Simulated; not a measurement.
Input:

CeO2:
```
CELL_PARAMETERS angstrom
      0.00000     2.73219     2.73219
      2.73219     0.00000     2.73219
      2.73219     2.73219     0.00000
ATOMIC_POSITIONS crystal
  Ce 0.00000 0.00000 0.00000
  O  0.25000 0.25000 0.25000
  O  0.75000 0.75000 0.75000
```

This is the PBE-relaxed structure.

All from PBE in a plane-wave PAW code, unless another level is named. Give the electron effective mass.

1.4, 11, 11 mₑ (principal values).

Give the electron effective mass with spin–orbit coupling.

2.0, 12, 12 mₑ (principal values).

Next, the conduction-band minimum?

at L (4 equivalent valleys).

What about the valence-band maximum?

on the K–Γ line, 29 % of the way from K.

Next, the weight of the valence-edge state by species (Voronoi cells)?

O 85 %, Ce 15 %.

Space group Fm-3m (fluorite). Symmetry was held in the PBE relaxation. No spin polarisation was allowed. The 4f shell is in the valence. No Hubbard U is applied. Spin–orbit coupling is left out wherever it is not named.

Potentials: the later of the program's two PAW sets.

Edges and masses are those of Kohn–Sham bands, whose gap is no quasiparticle gap.
